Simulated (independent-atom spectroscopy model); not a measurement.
Monte Carlo simulation with 6000 electron tracks, free-atom Dirac elastic cross sections and the Joy-Luo stopping power; no straggling, secondaries or channelling. Densities come from database cells, mostly DFT-relaxed, and some compounds are hypothetical. Beam energy 5 keV, normal incidence.

Problem. Order these materials by backscatter coefficient, smallest first.
A. Ti₄NiS₈ (3.662 g/cm³)
B. NaMgMn₂O₄ (4.253 g/cm³)
C. ZnCu₂ (8.783 g/cm³)
D. Dy₂FeSi₂ (7.67 g/cm³)

Solution. B (0.19), A (0.24), C (0.31), D (0.38).

Cost: 4 timed runs behind this (inputs of 3 to 13 atoms) took 0.37 to 3.2 s of wall time each, on one thread of Intel Xeon at 2.6 GHz (Ice Lake). The hosts were shared with other jobs, which can slow a run.
